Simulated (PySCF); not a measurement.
CCl2F (SMILES F[C](Cl)Cl, multiplicity 2): properties at several levels of theory

**Molecular properties.** Dipole moment: 0.28 D (PBE/def2-TZVPD, PySCF) [1]. Dipole moment: 0.27 D (r2SCAN/def2-TZVPD, PySCF) [2]. Dipole moment: 0.33 D (ωB97X/def2-TZVPD, PySCF) [1]. Mean static polarisability: 46.4 bohr³ (PBE/def2-TZVPD, PySCF) [1]. Mean static polarisability: 44.4 bohr³ (r2SCAN/def2-TZVPD, PySCF) [2]. Mean static polarisability: 43.4 bohr³ (ωB97X/def2-TZVPD, PySCF) [1].

[1] gas phase, geometry TPSSh-D3(BJ)/def2-SVP. [2] gas phase, geometry B3LYP-D3(BJ)/def2-SVP.

Read each number with its level of theory.
